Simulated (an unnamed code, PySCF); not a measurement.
### Question
Name substances whose values fall in all of these windows: highest occupied level -8.6 to -6.1 eV (r2SCAN/def2-TZVPD, PySCF); atomisation energy 450 to 560 kcal/mol (CCSD(T)/CBS(cc-pVQZ,cc-pV5Z) + [CCSDT(Q) - CCSD(T)]/cc-pVDZ + core + X2C, the unnamed code); orbital gap 4.9 to 6.7 eV (PBE/def2-TZVPD, PySCF).

### Answer
Several could match; the one computed here: 

```csv
substance,highest occupied level,atomisation energy,orbital gap,conditions
CH2O2 (SMILES O=CO),-7.25 eV,502.3 kcal/mol,5.49 eV,"gas phase, geometry PBE0-D3(BJ)/def2-TZVP; electronic, to ground-state atoms. No spin-orbit coupling"
```

Stability and synthesis are not judged here.
